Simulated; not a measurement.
# How far is this Be4H7 from the hull?

These are results of DFT PBE, scalar-relativistic, plane waves, PAW, not measurements. All cells share a 420 eV cutoff and Γ-centred k meshes spaced at most about 0.3 Å⁻¹ (about 0.25 or finer for metals, 2π included). No spin polarisation.

Formation energies are uncorrected and refer to the elements' standard structures at the same level (H₂ as a molecule).

Temperature and zero-point effects are left out. With hydrogen, zero-point motion can shift formation energies by some tens of meV/atom.

The competitors are the elements and 1 reference phase of this chemical system (from databases or known types: BeH2), relaxed at the same level; other known phases may be missing.

The candidate was reached from: 3-, 4-connected net, bridging atoms on its edges.

```
CELL_PARAMETERS angstrom
2.16578 -7.40805 0.00000
2.16578 7.40805 0.00000
0.00000 0.00000 4.66502
ATOMIC_POSITIONS crystal
Be 0.09030 0.90970 0.50000
Be 0.90970 0.09030 0.50000
Be 0.19165 0.80835 0.00000
Be 0.80835 0.19165 0.00000
H 0.00000 0.00000 0.50000
H 0.13303 0.86697 0.76153
H 0.13303 0.86697 0.23847
H 0.86697 0.13303 0.76153
H 0.86697 0.13303 0.23847
H 0.00000 0.50000 0.00000
H 0.50000 0.00000 0.00000
```

The lowest competing mixture at this composition:

```csv
phase,space group,source,share of atoms,ΔE_f (eV/atom)
Be,-,element,0.0455,0.000
BeH2,Ibam (No. 72),Materials Project,0.9545,-0.053
```

Q: What are the hull's energy here, the candidate's formation energy and its margin?

A: The hull lies at -0.051 eV/atom, the weighted sum of the last column. The candidate has 0.231 eV/atom, which is 0.28 eV/atom above it. The candidate matches no cell in the subsets of the Crystallography Open Database and the Materials Project at hand. A phase this far over the hull is unlikely to be made.
